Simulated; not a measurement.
Question: MoN (rock salt, space group No. 225) is relaxed with plane-wave PAW PBE. What lattice parameters of the conventional cell result?

Answer: a = 4.335 Å.

Question: Is it a metal or does it have a gap at this level?

Answer: No gap at this level.

Space group Fm-3m (rock salt). The start of the workflow was typed in or built on a structure type; the Crystallography Open Database copy checked does not list it. COD files the formula under space group No. 186, so this cell is another polymorph or a model. Whether it is the stable phase at ambient conditions was not checked. Symmetry was held in the PBE relaxation; its stability against distortions is not shown here. The workflow began spin-polarised and lost its moments. Spin–orbit coupling is left out wherever it is not named.

Potentials: the later of the program's two PAW sets.
